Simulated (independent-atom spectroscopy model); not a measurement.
**X-ray reflectivity of BaTiO₃ / InP**

Simulated: specular X-ray reflectivity by Parratt recursion with Névot-Croce roughness and Henke factors; no beam divergence or background; θ is the grazing angle of incidence, not 2θ. Photon energy 6930.3 eV; layers from the top.

| layer | density (g/cm³) | thickness (nm) | roughness of its top (nm) |
| --- | --- | --- | --- |
| BaTiO₃ | 5.44 | 5.67 | 0.87 |
| InP | 4.81 | substrate | 0.61 |

(θ (°), log₁₀ R): (0.100, -0.04), (0.150, -0.06), (0.200, -0.08), (0.250, -0.12), (0.300, -0.19), (0.350, -0.45), (0.400, -0.92), (0.450, -1.24), (0.500, -1.50), (0.550, -1.73), (0.600, -1.94), (0.650, -2.14), (0.700, -2.34), (0.750, -2.54), (0.800, -2.74), (0.850, -2.94), (0.900, -3.13), (0.950, -3.31), (1.000, -3.47), (1.050, -3.61), (1.100, -3.73), (1.150, -3.84), (1.200, -3.93), (1.250, -4.02), (1.300, -4.11), (1.350, -4.21), (1.400, -4.32), (1.450, -4.45), (1.500, -4.58), (1.550, -4.73), (1.600, -4.90), (1.650, -5.08), (1.700, -5.28), (1.750, -5.49), (1.800, -5.70), (1.850, -5.90), (1.900, -6.07), (1.950, -6.19), (2.000, -6.26), (2.050, -6.31), (2.100, -6.35), (2.150, -6.41), (2.200, -6.48), (2.250, -6.56), (2.300, -6.67), (2.350, -6.80), (2.400, -6.96), (2.450, -7.14), (2.500, -7.35), (2.550, -7.60), (2.600, -7.90), (2.650, -8.27), (2.700, -8.76)

The reflectivity stays below one half from 0.35° on. Away from its ends the grid shows no minima deeper than 0.02 in log₁₀ R, and log₁₀ R is -8.8 at 2.7°.
